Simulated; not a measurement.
TiPt3, a known structure type with other elements, at an estimated volume

```
CELL_PARAMETERS angstrom
3.85675 0.00000 0.00000
0.00000 3.85675 0.00000
0.00000 0.00000 3.85675
ATOMIC_POSITIONS crystal
Ti 0.00000 0.00000 0.00000
Pt 0.00000 0.50000 0.50000
Pt 0.50000 0.00000 0.50000
Pt 0.50000 0.50000 0.00000
```

Method: PBEsol, no spin polarisation; PAW, plane waves to 420 eV, 9×9×9 Γ-centred mesh, fermi-dirac occupations (width 0.0348 eV), atoms fixed.

What do density and ELF say about some of the short contacts?

Ti–Pt at 2.73 Å: least valence density 0.29 e/Å³ and ELF 0.21 there. Pt–Pt at 2.73 Å: least valence density 0.43 e/Å³ and ELF 0.31 there. Both are smooth PAW fields, read partly inside the augmentation spheres.

What happens at the Fermi level?

It is a metal, with about 1.2 states/eV a cell as the mean within 0.25 eV of the Fermi level, mostly Ti d (51 %) and Pt d (40 %).

What does the stress say?

The pressure is 9.5 GPa (compression positive), so with the atoms held at these fractions the cell would first expand.

How is the charge shared?

Bader charges in e: Ti +1.57, Pt -0.52. In the mean Ti gives up most and Pt takes most.

Origin: a known structure type with other elements, at an estimated volume, so it need not be a known compound.

The run behind this (4 atoms in its input) took 35 s on one thread (processor not recorded). The program was a development build.
